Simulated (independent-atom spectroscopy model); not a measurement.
## Ion backscattering of Rb₂ZnI₄

Material: Rb₂ZnI₄, density 3.972 g/cm³ (from a DFT-relaxed cell). Simulated ion backscattering from a thin film (Rutherford cross sections with L'Ecuyer screening, mean atomic weights, no energy loss or resonances); ideal resolution, and atoms about as light as the ion give no peak.

Conditions: 1 MeV ⁴He ions, scattering angle 170°.

```
energy (keV)  assignment  relative intensity  kinematic factor  cross section (b/sr)
         784          Zn                 8.1            0.7840                  4.66
         830          Rb                24.5            0.8302                  7.08
         882           I               100.0            0.8823                  14.5
```
